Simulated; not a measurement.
One crystal and one scan (energy against volume) at two levels, r2SCAN (plane waves to 500 eV, PAW, scalar-relativistic) and PBE (plane waves to 420 eV, PAW, scalar-relativistic), each from its own relaxed cell and on its own mesh. The cell shown is that of r2SCAN.

ZrSiO4 (zircon type, space group I4_1/amd)

```
ZrSiO4
1.0
   -3.31158     3.31158     2.99453
    3.31158    -3.31158     2.99453
    3.31158     3.31158    -2.99453
O Si Zr
8 2 2
Direct
  0.13685   0.32089   0.81595
  0.61315   0.92911   0.68405
  0.24506   0.92911   0.31595
  0.50494   0.32089   0.18405
  0.67911   0.86315   0.18405
  0.07089   0.75494   0.68405
  0.07089   0.38685   0.31595
  0.67911   0.49506   0.81595
  0.50000   0.50000   0.00000
  0.25000   0.75000   0.50000
  0.75000   0.25000   0.50000
  0.00000   0.00000   0.00000
```

Equation-of-state scan: isotropic scaling of the cell above, V₀ being its volume. The atoms relax within the cell's symmetry.

Energies are smeared free energies. The PAW data are the program's earlier set. ZrSiO4 is run without spin polarisation. ZrSiO4 was relaxed with its symmetry unable to fall. With the shape held, the modulus is that of even scaling; a crystal free to change shape is softer. Percentages come from the unrounded values. Both scans cover V/V₀ from 0.840 to 1.160.

Results of r2SCAN:

- Lattice constant a (Å): 6.623
- Lattice constant c (Å): 5.989
- Relaxed volume (Å³/atom): 10.95
- Band gap of the relaxed cell, no spin-orbit coupling (eV): 5.25
- Pressure at the smallest volume (GPa): 58.3
- Energy cost of the largest compression (meV/atom): 273.4
- Energy cost of the largest expansion (meV/atom): 152.6
- Bulk modulus at fixed cell shape B₀ (third-order Birch-Murnaghan fit) (GPa): 228.3
- Pressure for 5 % compression (fit) (GPa): 13.1

### Question
What does PBE give for the same quantities?

### Answer
| quantity | PBE | r2SCAN − PBE |
|---|---|---|
| Lattice constant a (Å) | 6.678 | -0.055 (-0.8 %) |
| Lattice constant c (Å) | 6.024 | -0.035 (-0.6 %) |
| Relaxed volume (Å³/atom) | 11.19 | -0.24 (-2.2 %) |
| Band gap of the relaxed cell, no spin-orbit coupling (eV) | 4.61 | +0.64 (+14 %) |
| Pressure at the smallest volume (GPa) | 53.2 | +5.1 (+9.5 %) |
| Energy cost of the largest compression (meV/atom) | 254.6 | +18.8 (+7.4 %) |
| Energy cost of the largest expansion (meV/atom) | 140.6 | +12.0 (+8.6 %) |
| Bulk modulus at fixed cell shape B₀ (third-order Birch-Murnaghan fit) (GPa) | 206.7 | +21.6 (+10 %) |
| Pressure for 5 % compression (fit) (GPa) | 11.9 | +1.2 (+10 %) |

r2SCAN gives the higher value for: band gap of the relaxed cell, no spin-orbit coupling; pressure at the smallest volume; energy cost of the largest compression; energy cost of the largest expansion; bulk modulus at fixed cell shape B₀; pressure for 5 % compression. r2SCAN gives the lower value for: lattice constant a; lattice constant c; relaxed volume.

(Under strain, the slope of the energy per volume gives the stress and its curvature an elastic modulus.)
